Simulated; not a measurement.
Bi2Se3:
```yaml
crystal:
  lattice:
    - [2.07451, 1.19772, 9.82622]
    - [-2.07451, 1.19772, 9.82622]
    - [0.00000, -2.39544, 9.82622]
  atoms:
    - { symbol: Bi, position: [0.39898, 0.39898, 0.39898] }
    - { symbol: Bi, position: [0.60102, 0.60102, 0.60102] }
    - { symbol: Se, position: [0.00000, 0.00000, 0.00000] }
    - { symbol: Se, position: [0.21512, 0.21512, 0.21512] }
    - { symbol: Se, position: [0.78488, 0.78488, 0.78488] }
```

Relaxed with r²SCAN+D4.

Question: Give charges and volumes of the independent atoms from Bader basins, plane-wave PAW r²SCAN+D4.

Answer: 

```json
[
 {"atom": "Bi1", "Bader charge (e)": "+1.11", "Bader volume (Å³)": "24.2"},
 {"atom": "Se3", "Bader charge (e)": "-0.90", "Bader volume (Å³)": "30.1"},
 {"atom": "Se4", "Bader charge (e)": "-0.66", "Bader volume (Å³)": "33.9"}
]
```

Space group R-3m. The r²SCAN+D4 relaxation kept the symmetry of its start. Scalar-relativistic: spin–orbit coupling is off unless named, which matters more the heavier the elements.

Potentials: the later of the program's two PAW sets.
